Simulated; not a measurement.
One crystal and one scan (energy over volume and axial ratio) at two levels, PBE (plane waves to 420 eV, PAW, scalar-relativistic) and r2SCAN (plane waves to 500 eV, PAW, scalar-relativistic), each from its own relaxed cell and on its own mesh. The cell shown is that of PBE.

AlP (zinc blende)

```
AlP
1.0
    0.00000     2.75367     2.75367
    2.75367     0.00000     2.75367
    2.75367     2.75367     0.00000
P Al
1 1
Direct
  0.25000   0.25000   0.25000
  0.00000   0.00000   0.00000
```

The relaxed cell is deformed in two ways at once: its volume V is scaled, and at that volume it is stretched along z (the c axis of the conventional cell) so that c/a changes. Fractional atomic positions are held.

The energy includes the smearing's −TS. AlP was relaxed with its symmetry unable to fall. The PAW data are the program's earlier set. Percentages come from the unrounded values. Both scans cover V/V₀ from 0.960 to 1.040 and (c/a)/(c/a)₀ from 0.920 to 1.080.

Results of PBE:

```
Property                                                     Result
-----------------------------------------------------------  ------
Lattice constant a (Å)                                        5.507
Band gap of the relaxed cell, no spin-orbit coupling (eV)      1.63
Shear modulus C′ = (C11 − C12)/2 (fit, atoms clamped) (GPa)      32
```

### Question
Estimate the r2SCAN values.

### Answer
| quantity | r2SCAN | PBE − r2SCAN |
|---|---|---|
| Lattice constant a (Å) | 5.478 | +0.029 (+0.5 %) |
| Band gap of the relaxed cell, no spin-orbit coupling (eV) | 1.93 | -0.30 (-15 %) |
| Shear modulus C′ = (C11 − C12)/2 (fit, atoms clamped) (GPa) | 35 | -3 (-8 %) |

PBE gives the higher value for: lattice constant a. PBE gives the lower value for: band gap of the relaxed cell, no spin-orbit coupling; shear modulus C′. Neither level is exact: the differences show how much the result hangs on the functional.

(Under strain, the slope of the energy per volume gives the stress and its curvature an elastic modulus.)
